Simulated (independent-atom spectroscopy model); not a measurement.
# Angle-resolved photoemission from 6.2 nm GaP on InP

Simulated: angle-resolved photoelectron peak ratio of a uniform film on a substrate, with effective attenuation lengths from TPP-2M inelastic mean free paths (nominal band gaps) corrected for elastic scattering by the single-scattering albedo, Dirac-Hartree-Slater cross sections, magic-angle geometry in the dipole approximation. Angles are from the surface normal. Film GaP (4.02 g/cm³) on InP (4.81 g/cm³), photon energy 1253.6 eV, peaks Ga 3p3/2 (film) and In 3d5/2 (substrate).

Attenuation lengths: 2.17 nm for the film peak in the film, 1.61 nm for the substrate peak in the film and 1.61 nm in the substrate.

The ratio is R = R∞·[1 − exp(−d/(L_f cos θ))]/exp(−d/(L_s cos θ)), with L_f and L_s the first two lengths and R∞ = 0.2418 the ratio of the bulk signals, which holds the third.

| emission angle (°) | film/substrate ratio |
| --- | --- |
| 0 | 10.8 |
| 10 | 11.5 |
| 20 | 14.0 |
| 30 | 20.0 |
| 40 | 36.3 |
| 45 | 55.6 |
| 50 | 96.5 |
| 55 | 200 |
